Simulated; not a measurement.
A starting guess for WC:

```
CELL_PARAMETERS angstrom
      2.90650     0.00000     0.00000
     -1.45325     2.51710     0.00000
      0.00000     0.00000     2.83660
ATOMIC_POSITIONS crystal
  W  0.00000 0.00000 0.00000
  C  0.66667 0.33333 0.50000
```

### Question
What pressure does r²SCAN (plane waves, PAW) find here?

### Answer
1.6 GPa.

### Question
Cell and atoms are relaxed under the start's symmetry. What changes?

### Answer
The volume grows by 0.4 % and the energy changes by 0 meV/atom; space group P-6m2. Structure at the end of this first relaxation, on a coarse k-mesh:
```
CELL_PARAMETERS angstrom
      2.91265     0.00000     0.00000
     -1.45632     2.52243     0.00000
      0.00000     0.00000     2.83609
ATOMIC_POSITIONS crystal
  W  0.00000 0.00000 0.00000
  C  0.66667 0.33333 0.50000
```

Symmetry was held in the r²SCAN relaxation. The run is not spin-polarised. Scalar-relativistic: spin–orbit coupling is off unless named, which matters more the heavier the elements.

Potentials: the later of the program's two PAW sets.
